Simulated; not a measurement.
The cell whose phonons are given is a generated cell of MgRh: the first start was made by placing the elements on the sites of a structure type, and the end was not matched to a known phase here, so it may be hypothetical.

Phonons of a relaxed structure of MgRh by density-functional perturbation theory (low response-accuracy setting, no LO–TO term) at Γ and zone-boundary points with q components 0 or ½ of the primitive reciprocal vectors. All values below come from PBEsol (plane waves to 420 eV, PAW, scalar-relativistic). Γ-centred k-mesh 14×14×10, Fermi–Dirac smearing 0.05 eV. The values are rounded to 5 cm⁻¹; in metals and narrow-gap cells they move by 10 % and more with mesh and smearing.

```
MgRh
1.0
    3.98010     0.00000     0.00000
   -1.99005     3.44687     0.00000
    0.00000     0.00000     5.58359
Mg Rh
2 2
Cartesian
  1.99005   1.14896   0.80455
  0.00000   2.29791   4.77904
  1.99005   1.14896   3.34580
  0.00000   2.29791   2.23779
```

Space group P-3m1 (No. 164).

```json
[
 {"q": "Γ", "wavenumbers (cm⁻¹; i marks imaginary)": "0 (×3), 140, 160 (×2), 170 (×2), 270 (×2), 275, 335"},
 {"q": "M (½, 0, 0)", "wavenumbers (cm⁻¹; i marks imaginary)": "75i, 65, 85, 105, 130, 145, 150, 155, 215, 270, 315, 325"},
 {"q": "A (0, 0, ½)", "wavenumbers (cm⁻¹; i marks imaginary)": "30i, 70 (×2), 75, 90 (×2), 215 (×2), 260 (×2), 275, 355"},
 {"q": "L (½, 0, ½)", "wavenumbers (cm⁻¹; i marks imaginary)": "80i, 15, 35, 50, 80, 150, 170, 195, 205, 270, 330, 345"}
]
```

Q: What do these wavenumbers say about the structure?

A: It is dynamically unstable: imaginary modes at M (½, 0, 0) (75i cm⁻¹), A (0, 0, ½) (30i cm⁻¹), L (½, 0, ½) (80i cm⁻¹).

No spin polarisation in the result. A magnetic state may lie lower.
